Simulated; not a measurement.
# Kick test of a cell of BPt2

It was relaxed at this level from a Materials Project cell.

All numbers below come from DFT PBE, scalar-relativistic, plane waves, PAW. Settings: cutoff 420 eV, Γ-centred mesh 12×12×4 on the computed 6-atom cell, Gaussian smearing of 0.10 eV; no spin polarisation.

The cell below (6 atoms, space group P6_3/mmc (No. 194)) is relaxed within its symmetry.

```yaml
crystal:
  lattice:
    - [2.94126, 0.00000, 0.00000]
    - [-1.47063, 2.54720, 0.00000]
    - [0.00000, 0.00000, 10.41666]
  atoms:
    - { symbol: B, position: [0.66667, 0.33333, 0.75000] }
    - { symbol: B, position: [0.33333, 0.66667, 0.25000] }
    - { symbol: Pt, position: [0.66667, 0.33333, 0.38368] }
    - { symbol: Pt, position: [0.33333, 0.66667, 0.61632] }
    - { symbol: Pt, position: [0.33333, 0.66667, 0.88368] }
    - { symbol: Pt, position: [0.66667, 0.33333, 0.11632] }
```

For the test a repeat of it with 12 atoms (edges 2.94, 5.09, 10.42 Å) was strained at random (σ = 1.5 % a component), the atoms were moved at random (σ = 0.15 Å), and all was relaxed again on a coarse 8×4×2 mesh (in the run’s order of axes) with 0.20 eV smearing, with no symmetry imposed.

Spin–orbit coupling, which can matter for Pt, is left out.

Question: Does it come back?

Answer: It doesn't return. The energy falls by 28 meV/atom on that mesh, the volume changes by -0.2 %, and the end has space group Cmcm (No. 63) at a loose tolerance. Relaxed again on a 14×14×4 mesh with 0.10 eV smearing, the new structure lies 27 meV/atom below the first (mesh in the axes of the run's cell; the cell below is made exact in the group named). Space group Cmcm (No. 63), orthorhombic, a = 2.847 Å, b = 5.285 Å, c = 10.370 Å. B has 6 Pt at 2.18–2.20 Å; Pt has 3 B at 2.18–2.20 Å and 9 Pt at 2.77–3.00 Å.

```yaml
crystal:
  lattice:
    - [1.42339, -2.64248, 0.00000]
    - [1.42339, 2.64248, 0.00000]
    - [0.00000, 0.00000, 10.37026]
  atoms:
    - { symbol: B, position: [0.49464, 0.50536, 0.25000] }
    - { symbol: B, position: [0.50536, 0.49464, 0.75000] }
    - { symbol: Pt, position: [0.18572, 0.81428, 0.61657] }
    - { symbol: Pt, position: [0.81428, 0.18572, 0.38343] }
    - { symbol: Pt, position: [0.81428, 0.18572, 0.11657] }
    - { symbol: Pt, position: [0.18572, 0.81428, 0.88343] }
```

Wall time of the runs, where recorded: PBE single point (12 atoms), 8.8 s; PBE cell relaxation (3 runs, 6 to 12 atoms), 28 s to 5.6 min each. They ran on one thread of Intel Xeon 6975P-C (Granite Rapids). Launch command: `dft run input.yaml --threads 1 --pin off --max-ram 2560MiB --backend cpu --events-out ev --progress --plain --runs-dir out`. Each time covers all that its run computed. The hosts were shared, so the times are rough. The program was a development build.
